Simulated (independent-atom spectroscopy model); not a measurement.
Simulated ion backscattering from a thin film (Rutherford cross sections with L'Ecuyer screening, mean atomic weights, no energy loss or resonances); ideal resolution, and atoms about as light as the ion give no peak. Conditions: 1 MeV ⁴He ions, scattering angle 160°.

Q: Which composition gives this spectrum?

| energy (keV) | relative intensity |
| --- | --- |
| 573 | 3.1 |
| 907 | 34.1 |
| 924 | 100.0 |

In this model the signal per atom, relative to the largest, is 0.0312 for the peak at 573, 0.682 for the peak at 907, 1.00 for the peak at 924.

A. Tb₂Si₃Au
B. Tb₂Si₂Au
C. TbSi₂Au₂
D. Tb₂SiAu

A: C. Assignments: 573 Si, 907 Tb, 924 Au. Intensity over signal per atom gives Si 3.1/0.0312 ≈ 100, Tb 34.1/0.682 ≈ 50, Au 100.0/1.00 ≈ 100, in the ratio 2 : 1 : 2.
